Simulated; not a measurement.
Input:

Input:
```yaml
crystal:
  lattice:
    - [0.0, 2.5751362883, 2.5751362883]
    - [2.5751362883, 0.0, 2.5751362883]
    - [2.5751362883, 2.5751362883, 0.0]
  atoms:
    - { symbol: Li, position: [0.0, 0.0, 0.0] }
    - { symbol: Cl, position: [0.5, 0.5, 0.5] }
kpoints:
  mp_grid: { grid: [9, 9, 9] }
  band_path:
    path:
      - [[0.0, 0.0, 0.0], [0.5, 0.0, 0.5], [0.625, 0.25, 0.625]]  # Γ-X-U
      - [[0.375, 0.375, 0.75], [0.0, 0.0, 0.0], [0.5, 0.5, 0.5], [0.5, 0.25, 0.75], [0.5, 0.0, 0.5]]  # K-Γ-L-W-X
      - [VBM, CBM]
    npoints: 18
basis: { xc_grid: 2 }
hamiltonian:
  xc: pbe
  pseudopotentials: { kind: paw }
scf:
  n_extra_bands: 8
  convergence: { dr2_threshold: 0.0000000001 }
  occupations: { method: fixed }
checkpoint: { write: static.run }
output:
  forces: true
  stress: true
  eigenvalues: true
  cutoff_correction: 700 eV
  dos:
    e_range: [-15.0, 12.0]
    de: 0.05
    nscf_kmesh: { grid: [14, 14, 14] }
    projected: { site_lists: { cell: [Cl, Li] } }
```

Output (shortened):

```
Pseudopotential: Li, paw, valence charge 3
Pseudopotential: Cl, paw, valence charge 7
Functional definition: PBE
Crystal: 2 atoms, lattice volume = 34.153 Å³
Basis set: ecut = 420 eV, 645 PW (Γ), exchange–correlation on 50×50×50 points (8 copies of the dense FFT grid, shifted against one another)
Bands: 13, of which v1, the nominal top of the filled ones, is band 5 counted from 1 (4 counted from 0)
Symmetry: 48 space group operations
Space group: Fm-3m (ITA 225), of the structure as read, at distance tolerance 3.2e-5 Å
k-points: 35 of 729
SCF iter   1: F=—  HF=-1287.834004 eV  |F-HF|=—  |Δ(HF+E_count)|=         —  Δρ=2.07e-4  dr2=1.38e-5  ethr=1.77e-3  ⟨swp⟩=5.3  Hψ=2426  notcnv=0  defer=190
preconditioner: auto → none
SCF iter   2: F=—  HF=-1287.833915 eV  |F-HF|=—  |Δ(HF+E_count)|=   8.93e-5  Δρ=1.26e-4  dr2=6.21e-6  ethr=1.38e-7  ⟨swp⟩=2.4  Hψ=974  notcnv=0  defer=203
SCF iter   3: F=—  HF=-1287.833900 eV  |F-HF|=—  |Δ(HF+E_count)|=   1.52e-5  Δρ=1.08e-4  dr2=5.22e-6  ethr=6.21e-8  ⟨swp⟩=2.0  Hψ=491  notcnv=0  defer=171
SCF iter   4: F=—  HF=-1287.833899 eV  |F-HF|=—  |Δ(HF+E_count)|=   1.02e-6  Δρ=2.80e-5  dr2=2.98e-7  ethr=5.22e-8  ⟨swp⟩=2.1  Hψ=475  notcnv=0  defer=114
SCF iter   5: F=—  HF=-1287.833899 eV  |F-HF|=—  |Δ(HF+E_count)|=   7.85e-7  Δρ=4.87e-6  dr2=1.33e-8  ethr=2.98e-9  ⟨swp⟩=2.0  Hψ=471  notcnv=0  defer=110
SCF iter   6: F=—  HF=-1287.833899 eV  |F-HF|=—  |Δ(HF+E_count)|=   3.07e-9  Δρ=1.48e-6  dr2=1.13e-9  ethr=1.33e-10  ⟨swp⟩=2.3  Hψ=468  notcnv=0  defer=110
SCF iter   7: F=-1287.833899 eV  HF=-1287.833899 eV  |F-HF|=3.71e-11  |Δ(HF+E_count)|=  2.95e-10  Δρ=3.27e-7  dr2=5.43e-11  ethr=1.00e-12  ⟨swp⟩=6.7  Hψ=2576  notcnv=0
SCF 1 converged in 7 iterations: F = -1287.833899 eV  dr2 = 5.43e-11
NSCF: frozen V_eff on 16 k-points
NSCF: frozen V_eff on 16 k-points
NSCF: frozen V_eff on 11 k-points
NSCF: frozen V_eff on 2 k-points
NSCF: frozen V_eff on 8 k-points
NSCF: frozen V_eff on 8 k-points
NSCF: frozen V_eff on 8 k-points
NSCF: frozen V_eff on 6 k-points
NSCF: frozen V_eff on 2 k-points
NSCF: frozen V_eff on 6 k-points
NSCF: frozen V_eff on 129 k-points
NSCF: frozen V_eff on 104 k-points
SCF converged after 7 iterations
Free energy (F): -1287.833899 eV
Harris-Foulkes:  -1287.833899 eV  (|F-HF|=3.71e-11)
Internal energy: -1287.833899 eV  (E = F + TS)
E sigma→0 (E₀):  -1287.833899 eV
Estimated correction to a cutoff of 700 eV: -0.000277 eV
Fermi energy:    1.601197 eV
--- Per-component energies (eV) ---
  E_band       = -104.124229
  E_kinetic    = 183.612664
  E_local      = -327.467544  (includes V_loc(G=0)·N_el)
  E_nonlocal   = -4.753221
  E_hartree    = 95.540365
  E_xc         = -118.617295
  E_vxc        = -136.855455  (∫ρ·V_xc dr)
  E_paw        = -680.420886  (= ΣΔE_a)
  E_vpaw       = -9.741596  (= ΣTr[D̂ρ^β])
  E_aug_tail   = 0.000097  (compensation charges beyond the density's cutoff)
  E_ewald      = -435.728079
  E_smearing   =  0.000000  (= −TS)
  E_closure    = 0.000000  (closes the sum)
  Σ components = -1287.833899   (vs F -1287.833899, Δ=0.00e0)
  [band-id]    e_kinetic+e_local+e_nonlocal+2·e_hartree+e_vxc+e_vpaw+e_augmentation_tail = -104.124326   (vs E_band -104.124229, Δ=-9.70e-5)
--- Forces (eV/Å), atoms counted from 1 ---
  atom   1  Li     0.00000000     0.00000000     0.00000000
  atom   2  Cl     0.00000000     0.00000000     0.00000000
  max |Σ_I F_I| component: 0.0 eV/Å
--- Stress (GPa, compression-positive) ---
        0.002505       0.000000       0.000000
        0.000000       0.002505       0.000000
        0.000000       0.000000       0.002505
  P = ⅓ Tr σ = 0.0025 GPa (0.025 kbar)
--- Band table (eV; the first three rows and the last of 35) ---
  k-point 0: bands = ["-41.9251", "-11.7541", "1.6012", "1.6012", "1.6012", "7.8606", "13.3838", "13.3838", "13.3838", "15.9017", "15.9017", "16.0621", "16.0621"]
  k-point 1: bands = ["-41.9248", "-11.6955", "1.1819", "1.5690", "1.5690", "8.2418", "12.7454", "13.3622", "13.3622", "14.5713", "14.5713", "16.4462", "18.0959"]
  k-point 2: bands = ["-41.9240", "-11.5406", "0.2823", "1.4912", "1.4912", "8.7451", "12.3660", "12.4523", "12.4523", "15.0264", "15.0264", "16.9384", "20.5282"]
  k-point 34: bands = ["-41.9218", "-10.9896", "-0.6201", "-0.2867", "0.6306", "10.8829", "11.3844", "11.6152", "12.7302", "16.8513", "17.5708", "19.6509", "20.6626"]
```

Cost: roughly 3 core-seconds on shared cores.

The cell was relaxed with PBE under the symmetry of its start.

Potentials: the later of the program's two PAW sets.

The program is a plane-wave DFT code.
